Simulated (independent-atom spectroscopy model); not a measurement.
Model calculation of the refractive index n = 1 − δ + i β from Henke atomic scattering factors, independent atoms; the tables cover 30 eV to 30 keV.

The intended calculation: MnFeSiO₄, density 4.11 g/cm³, photon energy 929.7 eV.

Question: This was typed. What does the program do?

```yaml
formula: MnFeSiO4
density: 4110   # g/cm3
photon_energy: 929.7   # eV
```

Answer: It runs and returns δ = 8.548e-01, β = 3.291e-01. The density was typed in kg/m³, 1000 times too large, and δ and β scale with it. The sound input gives δ = 8.548e-04 and β = 3.291e-04.
